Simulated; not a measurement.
CoPdO$_{2}$ in space group R-3m (No. 166; Pd on 3a, Co on 3b, O on 6c) is relaxed with PBE in a plane-wave PAW code. What lattice parameters of the conventional cell result?

a = 2.862 Å, c = 17.833 Å.

Give the free coordinates with the occupied sites.

In one choice of origin and axes:

| atom | site | symmetry | x | y | z |
|---|---|---|---|---|---|
| Pd | 3a | -3m | 0.0000 | 0.0000 | 0.0000 |
| Co | 3b | -3m | 0.0000 | 0.0000 | 0.5000 |
| O | 6c | 3m | 0.0000 | 0.0000 | 0.1128 |

Is it a metal or does it have a gap at this level?

No gap at this level.

The PBE relaxation kept the symmetry of its start. The workflow began spin-polarised and lost its moments. No Hubbard U is applied. The compound may be a true metal, but semilocal functionals without U, or a wrong spin order, can also close a gap. Spin–orbit coupling is left out wherever it is not named.

Potentials: the later of the program's two PAW sets.
